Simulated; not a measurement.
Na₂Se (anti-fluorite)

```xyz
3
Lattice="0.0000 3.3913 3.3913 3.3913 0.0000 3.3913 3.3913 3.3913 0.0000" Properties=species:S:1:pos:R:3 pbc="T T T"
Na     1.6957     1.6957     1.6957
Na     5.0870     5.0870     5.0870
Se     0.0000     0.0000     0.0000
```

The slice is a {110} plane (indices of the conventional cell) through the point (0.250, 0.250, 0.250) (fractional), spanned by u = [100] and v = [1 -1 -1] in vectors of this cell: u (4.80 Å) and v (6.78 Å, at 90° to u). It covers one period; positions are fractions (u, v).

Level of theory: r2SCAN (plane waves to 500 eV, PAW, scalar-relativistic). k mesh 9×9×9. Near the nuclei the fields are pseudised (PAW); where an atom keeps semicore shells as valence, they peak there. Na2Se was relaxed with its symmetry unable to fall.

Q: Predict the map of the electron localisation function (ELF) on the slice.

A: 
```tsv
v \ u	0.00	0.14	0.29	0.43	0.57	0.71	0.86
0.90	0.57	0.11	0.01	0.08	0.08	0.01	0.10
0.80	0.02	0.02	0.02	0.01	0.01	0.02	0.02
0.70	0.02	0.02	0.02	0.01	0.01	0.02	0.02
0.60	0.57	0.10	0.01	0.08	0.08	0.01	0.11
0.50	x	0.55	0.07	0.62	0.62	0.07	0.55
0.40	0.57	0.04	0.69	0.80	0.80	0.69	0.04
0.30	0.02	0.40	0.81	x	x	0.81	0.40
0.20	0.02	0.40	0.81	x	x	0.81	0.40
0.10	0.57	0.04	0.69	0.80	0.80	0.69	0.04
0.00	x	0.55	0.07	0.62	0.62	0.07	0.55
```

Values: electron localisation function (ELF). Points within 0.5 Å of a nucleus are blanked (x), as the pseudised field means little there.
